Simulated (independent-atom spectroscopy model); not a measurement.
**Microprobe k-ratios of RbMnH₄Cl₃O₂**

Material: RbMnH₄Cl₃O₂, density 2.468 g/cm³ (from a DFT-relaxed cell). k-ratios are calculated against notional pure-element standards by Monte Carlo with 8000 tracks; absorption is included, secondary fluorescence is not, and H to Be give no line. Absorption of lines under 1 keV comes from tables that are poor there, so their k-ratios are uncertain by tens of per cent; lines near an edge of the matrix are ill-defined too.

Beam 10 keV at normal incidence, take-off angle 40°.

| line | mass share (%) | k-ratio | k / mass fraction | escaping fraction | mean depth (nm) |
| --- | --- | --- | --- | --- | --- |
| Rb Lα | 30.2 | 0.252 | 0.83 | 0.87 | 340 |
| Mn Kα | 19.4 | 0.177 | 0.91 | 0.99 | 200 |
| Cl Kα | 37.6 | 0.357 | 0.95 | 0.90 | 310 |
| O Kα | 11.3 | 0.0547 | 0.48 | 0.33 | 380 |

Run: 0.51 s of CPU time on 1 thread of Intel(R) Xeon(R) Processor @ 2.60GHz (shared host), peak memory 0.87 GiB. The time includes the standards where they had not yet been cached.
